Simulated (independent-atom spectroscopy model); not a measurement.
## Electron backscattering and penetration of TiAl₂Cl₈

Material: TiAl₂Cl₈, density 1.901 g/cm³ (from a DFT-relaxed cell). Monte Carlo simulation with 6000 electron tracks, free-atom Dirac elastic cross sections and the Joy-Luo stopping power; no straggling, secondaries or channelling.

Beam tilt 45° from the normal.

```csv
beam (keV),backscatter coefficient,mean exit energy / beam energy,depth holding 99 % of tracks (nm),median deposition depth (nm),radius holding 90 % of exits (nm)
3,0.33,0.67,190,53,120
10,0.31,0.69,1300,400,900
15,0.33,0.68,2700,830,1900
```

Run: 1.1 s of CPU time on 1 thread of Intel(R) Xeon(R) Processor @ 2.60GHz (shared host), peak memory 0.87 GiB.
